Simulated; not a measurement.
According to PBE (plane waves, PAW), LaGeO in the tetragonal phase (P4/nmm; La on 2c, Ge on 2a, O on 2c) relaxes to a = 3.618 Å, c = 8.643 Å. Against the elements it lies at -1.97 eV/atom, with no fitted shifts.

Electronic character: metallic (no gap).

The start of the workflow was typed in or built on a structure type; neither database checked (COD, Materials Project) lists it. Whether it is the stable phase at ambient conditions was not checked. The cell was relaxed with PBE under the symmetry of its start; its stability against distortions is not shown here. The references are the lowest solids computed at this level, not always the standard phases (solids in place of the gases). Spin–orbit coupling is left out wherever it is not named.

Potentials: the earlier of the program's two PAW sets.
